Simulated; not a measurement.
Cm2Te3 (Bi2Te3-type structure), explained

Computed with an electronic-structure code (plane waves, PAW, 420 eV cutoff): PBE, scalar-relativistic, collinear spin, Γ-centred 8×8×8 mesh, 0.05 eV Gaussian smearing; PAW files: the program's generated set soft_2.

The start was a prototype's sites filled with these elements, not a measured cell.

The relaxed structure (symmetry read at 0.01 Å). The structure is trigonal, space group R-3m (No. 166). Conventional cell: a = 4.480 Å, b = 4.480 Å, c = 33.257 Å, α = 90.00°, β = 90.00°, γ = 120.00°. Cm (site symmetry 3m) is surrounded by 6 Te at 3.04 to 3.28 Å. Around Te (site symmetry -3m) lie 6 Cm at 3.28 Å. Te (site symmetry 3m) is surrounded by 3 Cm at 3.04 Å. (Shells end 15 % past the nearest neighbour.)

Results at this level of theory:

| Property | Result |
| --- | --- |
| Volume | 38.53 Å³/atom |
| Band gap | 1.17 eV |
| Smallest direct gap | 1.26 eV (over both spins) |
| Magnetic state | antiferromagnetic |
| Site spin moments | Cm 6.72, -6.72 μB |
| Spin moment of the cell | 0.00 μB |
| Bader charges | Cm 1.48; Te -1.15, -0.91 e |
| f electrons (orthogonalised atomic orbitals) | Cm 7.21 |

Formal charges Cm³⁺, Te²⁻ leave Cm³⁺ with an open 5f⁷ shell. A part-filled shell gives a gap only if something splits it: here on each such atom exchange fills one spin channel and leaves the other empty, so the half-filled shell acts almost as a closed one, and the gap is 1.17 eV.

It is indirect: 1.17 eV, against 1.26 eV for the smallest direct gap. Within 0.6 eV of the edges the projected states are 73 % Te 5p at the top of the valence band and 93 % Cm 5f at the bottom of the conduction band. Without a U the empty f levels lie too low, so this edge is partly the functional's doing; with a U it could pass to the Cm d band and the gap widen.

Hund's first rule gives Cm³⁺ with 7 f electrons 7 unpaired spins, a spin moment of 7 μB; the run has 6.72 μB on Cm (atomic spheres) and 7.21 f electrons on orthogonalised orbitals. The moment is close to the ion's, so in this run the shell is localised and nearly fully polarised.

**Question.** What fixes the bond lengths?

**Answer.** Shannon's ionic radii give a check on the bond lengths: Cm³⁺ with 6 neighbours 0.97 Å + Te²⁻ 2.21 Å (six-fold value) = 3.18 Å against a computed mean of 3.16 Å. Sums and bonds agree within 3 %, so ion sizes set the bond lengths.

Bader charges against formal ones: Cm +1.48 (+3), Te −0.99 (−2). The cations give up 49 % of the formal charge; Bader charges stay under formal ones because the anions' density reaches into the cations' basins, the more so the higher the formal charge and the softer the anion.

Semilocal functionals without a U place occupied f levels too high and empty ones too low, so gaps that touch them come out too small. No spin–orbit coupling, a notable omission for heavy elements. The run wasn't fully tested for a lower electronic state. Site moments are of spin, integrated over atomic spheres. The structure is built of weakly bound layers, and this functional has no dispersion term, so their spacing and all that hangs on it (volume, the soft elastic constants, low modes, dielectric constants) are poorly given.

The run behind this (5 atoms in its input, 3 SCF iterations) needed 3.2 min of wall time on 4 threads (processor not recorded). The program was a development build.
